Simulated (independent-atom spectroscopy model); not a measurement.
**Sr₃MgIrO₆: calculated X-ray and electron spectroscopy data**

Density 6.39 g/cm³ (from a DFT-relaxed cell); formula mass 575 g/mol; mass fractions Sr 45.7 %, Mg 4.2 %, Ir 33.4 %, O 16.7 %.

**X-ray optical constants.** Computed refractive index n = 1 − δ + iβ (Henke tables, independent atoms, no near-edge structure). The attenuation length counts photoabsorption alone, and no critical angle is given where β exceeds 0.3 δ.

| hν (eV) | δ | β | attenuation length (μm) | critical angle (°) |
| --- | --- | --- | --- | --- |
| 91.84 | 4.421e-02 | 1.929e-02 | 0.0557 | – |
| 524.9 | 2.479e-03 | 1.286e-03 | 0.146 | – |
| 714 | 1.691e-03 | 7.041e-04 | 0.196 | – |
| 929.7 | 1.066e-03 | 3.125e-04 | 0.340 | 2.65 |
| 1090 | 7.841e-04 | 1.868e-04 | 0.485 | 2.27 |
| 2293.2 | 1.791e-04 | 7.200e-05 | 0.598 | – |
| 2984.3 | 1.220e-04 | 3.145e-05 | 1.05 | 0.895 |
| 3030 | 1.189e-04 | 2.982e-05 | 1.09 | 0.883 |
| 9251.7 | 1.315e-05 | 5.436e-07 | 19.6 | 0.294 |
| 13100 | 6.443e-06 | 3.599e-07 | 20.9 | 0.206 |
| 17479.3 | 3.700e-06 | 2.712e-07 | 20.8 | 0.156 |

The total electron density is 1.68 per Å³.

**Photon attenuation.** Computed as the mass-weighted sum of elemental attenuation coefficients from the Elam tables.

```csv
hν (keV),μ/ρ (cm²/g),half-value layer (mm),photo (%),coherent (%),incoherent (%)
8.08,117.0,0.00927,97.3,2.6,0.1
14.9,62.24,0.0174,97.2,2.6,0.1
15,61.19,0.0177,97.2,2.7,0.1
30,18.46,0.0588,95.8,3.6,0.6
40,8.552,0.127,93.6,5.0,1.4
59.54,2.965,0.366,88.2,7.7,4.1
80,3.581,0.303,92.7,3.9,3.4
215,0.3525,3.08,64.6,6.9,28.5
356,0.1547,7.01,38.6,6.1,55.3
511,0.1035,10.5,23.5,4.6,72.0
```

**X-ray fluorescence.** Calculated with the Sherman equation for a thick sample under monochromatic light: primary fluorescence only, ideal detector. Only a fixed set of main lines is modelled (Kα, Kβ; from Sc Lℓ, Lη, Lα, Lβ1-4,6,15, Lγ1-3; from Gd Mα and Mβ, which are rough), and Siegbahn partners within 80 eV are merged at their weighted mean. Lines under 1 keV or 0.3 % are left out.

Conditions: 17.479 keV photons, incidence 45°, take-off 45° from the surface.

| energy (keV) | assignment | relative intensity | depth (μm) |
| --- | --- | --- | --- |
| 1.806 | Sr Lα1,2 | 0.45 | 0.96 |
| 8.041 | Ir Lℓ | 0.65 | 5.7 |
| 9.167 | Ir Lα1,2 | 16.3 | 6.9 |
| 10.510 | Ir Lβ4 | 1.4 | 8.2 |
| 10.708 | Ir Lβ1 | 11.5 | 8.4 |
| 10.868 | Ir Lβ3 | 1.8 | 8.5 |
| 10.919 | Ir Lβ2,15 | 3.7 | 8.6 |
| 12.513 | Ir Lγ1 | 2.0 | 7.7 |
| 12.841 | Ir Lγ2 | 0.31 | 7.1 |
| 12.924 | Ir Lγ3 | 0.40 | 7.1 |
| 14.142 | Sr Kα1,2 | 100.0 | 7.5 |
| 15.832 | Sr Kβ1,3 | 18.0 | 8.6 |
| 16.085 | Sr Kβ2 | 2.4 | 8.7 |

The depth is the 1/e sampling depth of each line in this geometry.

**Photoelectron survey.** Peak areas are calculated for a homogeneous solid (computed cross sections, dipole angular factors, TPP-2M paths, tabulated binding energies of the elements, no chemical shifts). The TPP-2M gap parameter is set to 0, which shortens the paths if the solid is an insulator. At this photon energy non-dipole terms are ignored and TPP-2M is extrapolated. Listed are full shells bound by more than 14 eV, with kinetic energy above 150 eV and area above 1 % of the strongest (a doublet is listed only if both partners pass the cuts on binding and kinetic energy, and then whole if its stronger partner passes 1 %); Auger lines and the 2s levels of N, O and F are left out, and shallow levels are bands in real solids.

Conditions: photon energy 5414.7 eV, 54.7° between source and analyser.

```tsv
binding energy (eV)	assignment	relative intensity
20.1	Sr 4p3/2	2.3
21.6	Sr 4p1/2	1.2
38.9	Sr 4s	2.5
48.0	Ir 5p3/2	3.3
60.8	Ir 4f7/2	2.7
63.0	Ir 5p1/2	1.8
63.8	Ir 4f5/2	2.2
95.2	Ir 5s	1.8
134.2	Sr 3d5/2	3.2
136.0	Sr 3d3/2	2.3
270.0	Sr 3p3/2	18.7
280.3	Sr 3p1/2	10.2
296.3	Ir 4d5/2	17.6
311.9	Ir 4d3/2	13.1
358.7	Sr 3s	16.3
495.8	Ir 4p3/2	18.7
532.0	O 1s	13.8
577.8	Ir 4p1/2	9.9
691.1	Ir 4s	8.0
1303.0	Mg 1s	10.1
1940.0	Sr 2p3/2	100.0
2007.0	Sr 2p1/2	54.0
2040.0	Ir 3d5/2	70.1
2116.0	Ir 3d3/2	50.8
2216.0	Sr 2s	64.1
2551.0	Ir 3p3/2	51.6
2909.0	Ir 3p1/2	23.4
3174.0	Ir 3s	15.0
```
